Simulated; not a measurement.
Starting cell, C (space group R-3m):

```
C
1.0
    1.22764     0.70878     3.34924
   -1.22764     0.70878     3.34924
    0.00000    -1.41755     3.34924
C
2
Direct
  0.33335   0.33335   0.33335
  0.66665   0.66665   0.66665
```

In each cell atom 2 (C, nearest neighbour C at 1.418 Å; its periodic images, 2.5 Å or more away, move with it) moves by s·(0.577, 0.577, 0.577) (along Cartesian [111]), the rest being held.

Computed with r2SCAN+rVV10 (plane waves to 500 eV, PAW, scalar-relativistic). k mesh 13×13×13 (Γ-centred), Fermi-Dirac smearing 0.05 eV. The energy includes the smearing's −TS. Left out: 1 of 11 points, with atoms too close for the PAW data. The undisplaced crystal is a semimetal whose bands touch between the points of this mesh, so energies and forces shift with the k mesh and the smearing. C was relaxed with its symmetry unable to fall. The relaxation of C began in C2/m and ended in this group. This is rhombohedral (ABC-stacked) graphite, one of several known forms of C; the measured ambient cells at hand have space group No. 194 or 225 or 227. The zero of ΔE is the undisplaced structure. The last digit holds for this mesh only.

```
s (Å)   ΔE (meV/cell)
------  -------------
-0.430         2675.4
-0.344         1933.5
-0.258       withheld
-0.172          584.8
-0.086          154.1
0.000             0.0
0.086           164.4
0.172           671.7
0.258          1515.6
0.344          2702.1
```

Problem. Fit a polynomial form (powers 2, 3, 4) to the given rows and predict ΔE at s = -0.258.

Solution. Least squares on the 9 given rows: ΔE = (21530)·s² + (9376)·s³ + (-16420)·s⁴, in meV/cell with s in Å; root-mean-square residual 4.12 meV/cell. At -0.258 the fit gives 1199.4 meV/cell; the calculation gives 1222.8 meV/cell, so the interpolation is off by -23.4 (-1.9 %). The quadratic term alone would give 1433.1 meV/cell.

(For displaced atoms, the force is minus the slope of the energy, and its curvature is a force constant, which sets phonon frequencies.)
